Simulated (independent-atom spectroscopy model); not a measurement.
# Photoelectron survey of Y₂Ni₂Sn

Material: Y₂Ni₂Sn, density 6.934 g/cm³ (from a DFT-relaxed cell). Simulated without chemical shifts from Dirac-Slater cross sections, dipole angular factors and TPP-2M paths; analyser transmission is flat. The TPP-2M gap parameter is set to 0, which shortens the paths if the solid is an insulator. Listed are full shells bound by more than 14 eV, with kinetic energy above 150 eV and area above 1 % of the strongest (a doublet is listed only if both partners pass the cuts on binding and kinetic energy, and then whole if its stronger partner passes 1 %); Auger lines and the 2s levels of N, O and F are left out, and shallow levels are bands in real solids.

Conditions: photon energy 1486.7 eV, 54.7° between source and analyser.

| binding energy (eV) | assignment | relative intensity |
| --- | --- | --- |
| 23.1 | Y 4p3/2 | 7.9 |
| 23.9 | Sn 4d5/2 | 10.4 |
| 24.4 | Y 4p1/2 | 4.1 |
| 24.9 | Sn 4d3/2 | 7.2 |
| 43.8 | Y 4s | 4.3 |
| 66.2 | Ni 3p3/2 | 18.7 |
| 68.0 | Ni 3p1/2 | 9.7 |
| 83.6 | Sn 4p | 16.9 |
| 110.8 | Ni 3s | 11.2 |
| 137.1 | Sn 4s | 4.9 |
| 155.8 | Y 3d5/2 | 42.9 |
| 157.7 | Y 3d3/2 | 29.5 |
| 298.8 | Y 3p3/2 | 53.4 |
| 310.6 | Y 3p1/2 | 27.3 |
| 392.0 | Y 3s | 21.2 |
| 484.9 | Sn 3d5/2 | 71.7 |
| 493.2 | Sn 3d3/2 | 49.3 |
| 714.6 | Sn 3p3/2 | 38.6 |
| 756.5 | Sn 3p1/2 | 18.1 |
| 852.7 | Ni 2p3/2 | 100.0 |
| 870.0 | Ni 2p1/2 | 50.7 |
| 884.7 | Sn 3s | 11.4 |
| 1008.6 | Ni 2s | 30.3 |
